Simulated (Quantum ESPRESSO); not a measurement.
**Quadrupole interaction in CaC2 (changed cell)**

```
CELL_PARAMETERS angstrom
     -1.95364     1.95364     3.13807
      1.95364    -1.95364     3.13807
      1.95364     1.95364    -3.13807
ATOMIC_POSITIONS crystal
  Ca 0.00000 0.00000 0.00000
  C  0.60013 0.60013 0.00000
  C  0.39987 0.39987 0.00000
```
The cell was made here from a computed Materials Project entry: strained by -2 % along the unique axis and by +1 % across it, atoms relaxed (PBE without dispersion, pw.x of a modified build of Quantum ESPRESSO, symmetry kept). The parent is CaC2 in I4/mmm; whether this form has been observed was not checked. Stability against distortions was not tested.

Principal values are ordered |Vxx| ≤ |Vyy| ≤ |Vzz|, η = (Vxx − Vyy)/Vzz, and C_Q = eQVzz/h is given by its size. Cores are frozen. Against all-electron runs on small test molecules, this scheme's |Vzz| missed by +9 % on C. Ca had no test against all-electron runs.

Quadrupole moments taken as inputs (sizes, barn, from the tables of PySCF and pymatgen): ⁴³Ca 0.0408.

Q: What do the calculations give at each independent site (field gradients by the PAW reconstruction of the field gradient on a scalar-relativistic PBE ground state (Quantum ESPRESSO, JTH datasets), 20 Ha, k-mesh 8×8×8 through Γ)?

A: 
```tsv
site	site symmetry	Vzz (10²¹ V/m²)	η_Q	∣C_Q∣ (MHz)
Ca (atom 1)	4/mmm	-5.76	0.00	5.68 (⁴³Ca)
C (atoms 2, 3)	4mm	-7.72	0.00	–
```
